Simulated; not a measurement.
# Is this KSrRe4 stable against decomposition?

The calculation used DFT PBE, scalar-relativistic, plane waves, PAW. All cells share a 420 eV cutoff and Γ-centred k meshes spaced at most about 0.3 Å⁻¹ (about 0.25 or finer for metals, 2π included). No spin polarisation.

The zero of energy is the elements' standard structures at the same level; no fitted shifts are applied.

Temperature and zero-point effects are left out. Spin–orbit coupling, which can matter for Re, is left out.

The competitors are the elements and 2 reference phases of this chemical system (from databases or known types: K3Sr, KSr3), relaxed at the same level; other known phases may be missing.

The candidate was reached from: HoFeNi4 type (P-6m2).

```cif
data_structure
_symmetry_space_group_name_H-M 'P-6m2'
_symmetry_Int_Tables_number 187
_cell_length_a 5.6029
_cell_length_b 5.6029
_cell_length_c 4.4396
_cell_angle_alpha 90.000
_cell_angle_beta 90.000
_cell_angle_gamma 120.000
_cell_volume 120.70
loop_
_atom_site_label
_atom_site_type_symbol
_atom_site_symmetry_multiplicity
_atom_site_Wyckoff_symbol
_atom_site_fract_x
_atom_site_fract_y
_atom_site_fract_z
_atom_site_occupancy
K1 K 1 a 0.00000 0.00000 0.00000 1
Sr1 Sr 1 e 0.66667 0.33333 0.00000 1
Re1 Re 1 c 0.33333 0.66667 0.00000 1
Re2 Re 3 k 0.65944 0.82972 0.50000 1
```

Question: Into what would it decompose?

Answer: Its formation energy is 1.270 eV/atom. The lowest competing mixture at this composition is this:

```
phase  space group   source  share of atoms  ΔE_f (eV/atom)
    K            -  element          0.1667         -0.0013
   Sr            -  element          0.1667           0.000
   Re            -  element          0.6667         -0.0017
```

The lowest database cells of K (-0.0013) and Re (-0.0017) lie slightly below the reference, hence the non-zero entries.

The mixture lies at -0.001 eV/atom, and the candidate lies 1.27 eV/atom above it. The candidate matches no cell in the subsets of the Crystallography Open Database and the Materials Project at hand. The margin is far too high for a likely synthesis.
